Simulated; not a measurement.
ZrAu₂:
```yaml
crystal:
  lattice:
    - [-1.78819, 1.78819, 4.39595]
    - [1.78819, -1.78819, 4.39595]
    - [1.78819, 1.78819, -4.39595]
  atoms:
    - { symbol: Zr, position: [0.00000, 0.00000, 0.00000] }
    - { symbol: Au, position: [0.66826, 0.66826, 0.00000] }
    - { symbol: Au, position: [0.33174, 0.33174, 0.00000] }
```

Relaxed with r²SCAN. Special points in fractions of this cell's reciprocal vectors: Γ (0.000, 0.000, 0.000); X (0.000, 0.000, 0.500); P (0.250, 0.250, 0.250); N (0.000, 0.500, 0.000); M (0.500, 0.500, -0.500); S (0.291, 0.709, -0.291); S0 (-0.291, 0.291, 0.291); R (-0.083, 0.083, 0.500); G (0.500, 0.500, -0.083).

Problem. List the band energies nearest the Fermi level at these points for r²SCAN (plane waves, PAW).

Solution. In eV from the Fermi level; about four levels below and three above (degenerate sets whole), none deeper than 8.9 eV; points with the same levels are listed once.

```csv
k,below,above
Γ,-5.24 -5.24 -4.03 -2.19,0.02 0.30 0.30
X,-4.40 -3.81 -2.48 -1.32,0.76 0.81 1.21
P,-3.71 -2.10 -2.10 -0.16,2.71 2.71 3.30
N,-3.93 -3.21 -0.31 -0.06,1.00 1.39 2.59
M,-4.79 -4.44 -3.70 -0.12,2.04 2.04 2.18
S,-3.99 -3.73 -3.16 -2.36,0.52 1.12 1.13
R,-4.35 -3.83 -3.01 -1.03,0.80 1.27 1.81
```

Space group I4/mmm (MoSi2 or CaC2 type). The first step of the workflow began from a Materials Project structure, measured or hypothetical; the Crystallography Open Database copy checked does not list it. With Zr and Au taken as one species the cell has the higher symmetry I4/mmm, so it may be an ordered model of a mixed-site phase. Whether it is the stable phase at ambient conditions was not checked. The cell was relaxed with r²SCAN under the symmetry of its start; whether a distortion lowers the energy is not shown. The run is not spin-polarised. Scalar-relativistic: spin–orbit coupling is off unless named, which matters more the heavier the elements.

Potentials: the later of the program's two PAW sets.
